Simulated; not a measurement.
Li2Se:
```
CELL_PARAMETERS angstrom
      0.00000     3.00311     3.00311
      3.00311     0.00000     3.00311
      3.00311     3.00311     0.00000
ATOMIC_POSITIONS crystal
  Li 0.25000 0.25000 0.25000
  Li 0.75000 0.75000 0.75000
  Se 0.00000 0.00000 0.00000
```

Relaxed with PBE. Special points in fractions of this cell's reciprocal vectors: Γ (0.000, 0.000, 0.000); X (0.500, 0.000, 0.500); U (0.625, 0.250, 0.625); K (0.375, 0.375, 0.750); L (0.500, 0.500, 0.500); W (0.500, 0.250, 0.750).

### Question
List the band energies nearest the valence-band maximum at these points for DFT-PBE with PAW potentials.

### Answer
In eV from the valence-band maximum; about four levels below and three above (degenerate sets whole), none deeper than 8.9 eV; points with the same levels are listed once.

| k | below | above |
|---|---|---|
| Γ | 0.00 0.00 0.00 | 3.38 5.63 5.63 5.63 |
| X | -2.27 -1.43 -1.43 | 2.98 6.17 10.31 10.31 |
| U | -2.08 -2.06 -1.17 | 4.11 7.24 8.44 |
| L | -2.90 -0.52 -0.52 | 5.10 5.97 5.97 |
| W | -1.90 -1.90 -1.75 | 5.15 6.38 8.03 8.03 |

Space group Fm-3m (anti-fluorite). The cell was relaxed with PBE under the symmetry of its start. Scalar-relativistic: spin–orbit coupling is off unless named, which matters more the heavier the elements.

Potentials: the later of the program's two PAW sets.
